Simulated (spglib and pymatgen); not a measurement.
**ScSi: a form to analyse**

Space group Cmcm (No. 63); a = 3.9939 Å, b = 9.9070 Å, c = 3.6675 Å, α = β = γ = 90.00°

```tsv
atom	site	symmetry	x	y	z
Sc	4c	m2m	0.0000	0.1392	0.7500
Si	4c	m2m	0.0000	0.5806	0.2500
```

Which reflections appear in the electron diffraction pattern down [110]?

one of each Friedel pair, out to 0.98 1/Å (kinematic intensities, thin crystal, no double diffraction; above 0.5 % of the strongest):

| hkl | g (1/Å) | d (Å) | I (%) |
|---|---|---|---|
| 1 -1 1 | 0.384 | 2.606 | 93 |
| 1 -1 -1 | 0.384 | 2.606 | 93 |
| 2 -2 0 | 0.540 | 1.852 | 1.3 |
| 002 | 0.545 | 1.834 | 100 |
| 2 -2 1 | 0.605 | 1.653 | 4.8 |
| 2 -2 -1 | 0.605 | 1.653 | 4.8 |
| 3 -3 0 | 0.810 | 1.235 | 11 |
| 3 -3 1 | 0.855 | 1.170 | 15 |
| 3 -3 -1 | 0.855 | 1.170 | 15 |
| 1 -1 3 | 0.861 | 1.161 | 13 |
| 1 -1 -3 | 0.861 | 1.161 | 13 |
| 3 -3 2 | 0.976 | 1.024 | 6.6 |
| 3 -3 -2 | 0.976 | 1.024 | 6.6 |
| 2 -2 3 | 0.980 | 1.020 | 1.6 |
| 2 -2 -3 | 0.980 | 1.020 | 1.6 |

The structure is the DFT-relaxed one (GGA, GGA+U or r2SCAN) of Materials Project entry mp-9969. By spglib and pymatgen, symprec 0.01 Å.
